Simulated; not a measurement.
# Is this Ge₅F stable against decomposition?

Computed with an electronic-structure code, DFT PBE, scalar-relativistic, plane waves, PAW. All cells share a 420 eV cutoff and Γ-centred k meshes spaced at most about 0.3 Å⁻¹ (about 0.25 or finer for metals, 2π included). No spin polarisation.

The zero of energy is the elements' standard structures at the same level (F₂ as a molecule); no fitted shifts are applied.

Temperature and zero-point effects are left out. No dispersion correction is applied, so the spacing and binding between layers, chains or molecules are poorly described (GeF2 P2_12_12_1).

The competitors are the elements and 5 reference phases of this chemical system (from databases or known types: Ge3F8, Ge5F12, Ge7F16, GeF2, GeF4), relaxed at the same level; other known phases may be missing.

The candidate was reached from: random cell.

Space group I4/mmm (No. 139). a = 5.574 Å, b = 5.574 Å, c = 7.894 Å, α = 90.00°, β = 90.00°, γ = 90.00°
```json
{"atom": "Ge", "site": "8f", "symmetry": "..2/m", "x": "0.2500", "y": "0.2500", "z": "0.2500"}
{"atom": "Ge", "site": "2a", "symmetry": "4/mmm", "x": "0.0000", "y": "0.0000", "z": "0.0000"}
{"atom": "F", "site": "2b", "symmetry": "4/mmm", "x": "0.5000", "y": "0.5000", "z": "0.0000"}
```

**Question.** Is it stable, and against what?

**Answer.** Not stable. Its formation energy is 0.042 eV/atom. The lowest competing mixture at this composition is this:

```csv
phase,space group,source,share of atoms,ΔE_f (eV/atom)
Ge,-,element,0.7500,-0.0032
GeF2,P2_12_12_1 (No. 19),COD,0.2500,-2.095
```

The lowest database cell of Ge (-0.0032) lies slightly below the reference, hence the non-zero entry.

The mixture lies at -0.526 eV/atom, and the candidate lies 0.57 eV/atom above it. The candidate matches no cell in the subsets of the Crystallography Open Database and the Materials Project at hand. A phase this far over the hull is unlikely to be made.
